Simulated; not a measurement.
Starting cell, TiPbO₃ (tetragonal-perovskite type, space group P4mm):

```xyz
5
Lattice="3.8426 0.0000 0.0000 0.0000 3.8426 0.0000 0.0000 0.0000 4.4859" Properties=species:S:1:pos:R:3 pbc="T T T"
Ti     1.9213     1.9213     2.1310
Pb     0.0000     0.0000     0.1057
O      1.9213     1.9213     3.8721
O      1.9213     0.0000     1.6692
O      0.0000     1.9213     1.6692
```

Scan: atom 3 (O, nearest neighbour Ti at 1.741 Å; its periodic images, 3.8 Å or more away, move with it) is displaced along Cartesian [110], direction (0.707, 0.707, 0.000) in Cartesian axes, by s. The other atoms stay.

Level of theory: r2SCAN (plane waves to 500 eV, PAW, scalar-relativistic). k mesh 7×7×6 (Γ-centred), Fermi-Dirac smearing 0.05 eV. The energy includes the smearing's −TS. Spin-orbit coupling is left out, though Pb is heavy. The PAW data are the program's earlier set. TiPbO3 is run without spin polarisation. TiPbO3 was relaxed with its symmetry unable to fall. The zero of ΔE is the undisplaced structure.

```csv
s (Å),ΔE (meV/cell)
-0.170,52.1
-0.136,33.1
-0.102,18.5
-0.068,withheld
-0.034,2.0
0.000,0.0
0.034,2.0
0.068,withheld
0.102,18.5
0.136,33.1
0.170,52.1
```

**Question.** Fit an even polynomial form (powers 2, 4) to the given rows and predict ΔE at s = 0.068.

**Answer.** Least squares on the 9 given rows: ΔE = (1765)·s² + (1326)·s⁴, in meV/cell with s in Å; root-mean-square residual 0.02 meV/cell. At 0.068 the fit gives 8.2 meV/cell; the calculation gives 8.2 meV/cell, the same to the digits shown. The quadratic term alone would give 8.2 meV/cell.

(A displaced cell: forces are minus the slopes of the energy, force constants its curvatures, and phonons follow from these.)
